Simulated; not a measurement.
# Does relaxation matter for the field gradients of ZnS with Cd replacing Zn?

Start: a supercell of ZnS (space group P6_3mc) built from an entry of the Crystallography Open Database (COD), with all atoms left at the host's positions.

Space group P3m1 (No. 156); a = 7.6454, c = 12.5200 Å, γ = 120.00°.

| site | Wyckoff | site symmetry | x | y | z |
| --- | --- | --- | --- | --- | --- |
| Cd | 1a | 3m. | 0.0000 | 0.0000 | 0.0000 |
| Zn2 | 3d | .m. | 0.0000 | 0.5000 | 0.0000 |
| Zn5 | 1a | 3m. | 0.0000 | 0.0000 | 0.5000 |
| Zn6 | 3d | .m. | 0.0000 | 0.5000 | 0.5000 |
| Zn9 | 3d | .m. | 0.1667 | 0.3333 | 0.2500 |
| Zn11 | 1c | 3m. | 0.6667 | 0.3333 | 0.2500 |
| Zn13 | 3d | .m. | 0.3333 | 0.1667 | 0.7500 |
| Zn14 | 1b | 3m. | 0.3333 | 0.6667 | 0.7500 |
| S17 | 1a | 3m. | 0.0000 | 0.0000 | 0.1875 |
| S18 | 3d | .m. | 0.0000 | 0.5000 | 0.1875 |
| S21 | 1a | 3m. | 0.0000 | 0.0000 | 0.6875 |
| S22 | 3d | .m. | 0.0000 | 0.5000 | 0.6875 |
| S25 | 3d | .m. | 0.1667 | 0.3333 | 0.4375 |
| S27 | 1c | 3m. | 0.6667 | 0.3333 | 0.4375 |
| S29 | 3d | .m. | 0.3333 | 0.1667 | 0.9375 |
| S30 | 1b | 3m. | 0.3333 | 0.6667 | 0.9375 |

One atom of each set is listed.

Level of theory: DFT, PBE, plane waves and PAW, scalar-relativistic, 420 eV cutoff, Γ-centred 3×3×2 k-points, Fermi–Dirac smearing 0.01 eV.

The largest force at the start is 1.9 eV/Å. Relaxing the ions at fixed cell moves them by 0.164 Å at most (atom 17, S) and 0.054 Å rms.

| site | moved (Å) | first shell before | first shell after | V_zz before (10²¹ V/m²) | η before |
| --- | --- | --- | --- | --- | --- |
| Cd | 0.024 | 4 S at 2.34–2.35 Å | 4 S at 2.48–2.49 Å | 0.52 | 0.00 |
| Zn2 | 0.009 | 4 S at 2.34–2.35 Å | 4 S at 2.32–2.34 Å | 0.26 | 0.16 |
| Zn9 | 0.046 | 4 S at 2.34–2.35 Å | 4 S at 2.33–2.34 Å | 0.067 | 0.65 |
| Zn13 | 0.044 | 4 S at 2.34–2.35 Å | 4 S at 2.33–2.34 Å | -0.033 | 0.70 |
| S17 | 0.164 | 3 Zn at 2.34 Å, 1 Cd at 2.35 Å | 3 Zn at 2.33 Å, 1 Cd at 2.49 Å | -1.15 | 0.00 |
| S18 | 0.003 | 4 Zn at 2.34–2.35 Å | 4 Zn at 2.34 Å | 0.11 | 0.93 |
| S21 | 0.002 | 4 Zn at 2.34–2.35 Å | 4 Zn at 2.34 Å | 0.20 | 0.00 |
| S22 | 0.023 | 4 Zn at 2.34–2.35 Å | 4 Zn at 2.33–2.34 Å | 0.14 | 0.20 |
| S25 | 0.025 | 4 Zn at 2.34–2.35 Å | 4 Zn at 2.33–2.34 Å | 0.21 | 0.11 |
| S29 | 0.129 | 3 Zn at 2.34–2.35 Å, 1 Cd at 2.34 Å | 3 Zn at 2.32–2.33 Å, 1 Cd at 2.48 Å | -1.40 | 0.24 |

Task: How do the gradients change?

Result: 

| site | V_zz after | η after | change of V_zz |
| --- | --- | --- | --- |
| Cd | 0.18 | 0.00 | -0.34 |
| Zn2 | -0.93 | 0.55 | – |
| Zn9 | -0.59 | 0.34 | – |
| Zn13 | 0.38 | 0.21 | – |
| S17 | -0.98 | 0.00 | +0.17 |
| S18 | 0.38 | 0.55 | +0.27 |
| S21 | -0.097 | 0.00 | -0.30 |
| S22 | -0.46 | 0.85 | – |
| S25 | -0.62 | 0.50 | – |
| S29 | -1.80 | 0.46 | -0.40 |

The largest change of V_zz along a kept axis is on S29, from -1.40 to -1.80. The whole tensor moves most on Zn2, by 0.81 along its most changed direction. In per cent, |V_zz| changes by -65 on Cd, -15 to +29 on S (all sites that start above 0.5). Where |V_zz| stays above 0.1 and the axes keep their order, η moves most on S29, from 0.24 to 0.46. On S18 V_xx and V_yy change places (or their axes turn by over 50°), so the two values of η hide a larger change. V_zz changes sign on S21 (same axis), Zn14 (same axis) (not all in the table). On Zn2, S25, S22, Zn9, Zn13, Zn6 (not all in the table) the largest principal value lies along another axis in the second run, so the two V_zz can't be compared directly. The table leaves out 6 of the 16 sites, with |V_zz| up to 0.41; their tensors move by 0.26 at most along any direction. The statements above cover all sites. The host's own positions weren't relaxed first, so part of the change far from the defect can be the host's relaxation.

The defect repeats with the cell of 32 atoms, so it feels its images: sites between two images don't show the values beside a lone defect, and zeros or small values of η there can come from the images' arrangement. S and Zn carry a gradient in the pure host already, so the values there aren't the defect's effect alone. Without spin–orbit coupling (the program notes it for Cd) the gradients can shift by some per cent, and by up to a factor of two, as the program warns.
Before: The neighbours have not yet relaxed around the defect (largest force 1.9 eV/Å), so a real crystal will differ.
After: The relaxation keeps the site symmetry 3m of the start, so the impurity can move only along its axis; a start off the site could end lower.

Run times: of two timed runs behind this (inputs of 32 atoms), the shorter took 87 s of wall time and the longer 3.1 min, on one thread of Intel Xeon Platinum 8375C (Ice Lake). Launch command: `dft run input.yaml --threads 1 --pin off --max-ram 3072MiB --backend cpu --events-out ev --progress --plain --runs-dir out`. The machines were shared with other jobs. The program was a development build.
